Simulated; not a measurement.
**InP: a form to analyse**

A model phase of InP is hexagonal.

Simulated powder pattern, Cu Kα, λ = 1.54184 Å (kinematic, ideal powder, no thermal factors, no anomalous dispersion; the 18 strongest lines at most, above 1 %, up to 2θ = 90°):

```
2θ (°)  I/Imax (%)
------  ----------
26.50           77
26.96           17
29.80          8.3
38.16          100
46.78           34
49.43          1.8
54.56           10
54.82           15
55.58          6.7
56.45          1.2
61.89           23
62.60           13
74.65          7.8
75.52           16
81.03           21
81.66          6.2
86.87          5.6
```

Question: What lattice and cell parameters give these lines?

Answer: Centring P, a = 3.8841 Å, b = 3.8841 Å, c = 6.6138 Å, α = 90.00°, β = 90.00°, γ = 120.00°. Lines: 26.50° (1 0 -1 0), 26.96° (0002), 29.80° (1 0 -1 1), 38.16° (1 0 -1 2), 46.78° (1 1 -2 0), 49.43° (1 0 -1 3), 54.56° (2 0 -2 0), 54.82° (1 1 -2 2), 55.58° (0004), 56.45° (2 0 -2 1), 61.89° (2 0 -2 2), 62.60° (1 0 -1 4), 74.65° (2 1 -3 0), 75.52° (1 1 -2 4), 81.03° (2 1 -3 2), 81.66° (2 0 -2 4), 86.87° (3 0 -3 0). The structure behind the pattern has space group P6₃/mmc (No. 194); the lines alone need not fix it.

The structure was relaxed: PBE, not spin-polarised, no dispersion term. These elements were put into this structure type; it need not be a real phase. Analysis: spglib and pymatgen, 0.01 Å.
